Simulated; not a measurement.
SrScO2F in space group P4/mmm (No. 123; Sr on 1d, Sc on 1a, O on 2f, F on 1b) under volume change, PBEsol (plane waves, PAW), shape and atoms relaxed at each volume.

```csv
V (Å³/atom),E − E(relaxed) (meV/atom),P (GPa)
12.273,52.3,15.03
12.678,21.9,9.19
13.082,5.2,4.22
13.487,0.0,0.00
13.892,4.7,-3.60
14.296,17.7,-6.65
14.701,37.9,-9.25
```

Problem. What does a third-order Birch–Murnaghan fit give for V₀, B₀ and B′?

Solution. V₀ = 13.49 Å³/atom, B₀ = 130 GPa, B′ = 4.4.

The start of the workflow was typed in or built on a structure type; neither database checked (COD, Materials Project) lists it. Its standing as an ambient phase is unchecked. The cell was relaxed with PBEsol under the symmetry of its start. At this level the phase is dynamically unstable (imaginary phonons). No spin polarisation was allowed. The volume moved by -17 % from the start of the relaxation.

Potentials: the earlier of the program's two PAW sets. The files were generated under PBE; for other functionals the program regenerates the frozen cores, and for LDA and PBEsol the local potential too.
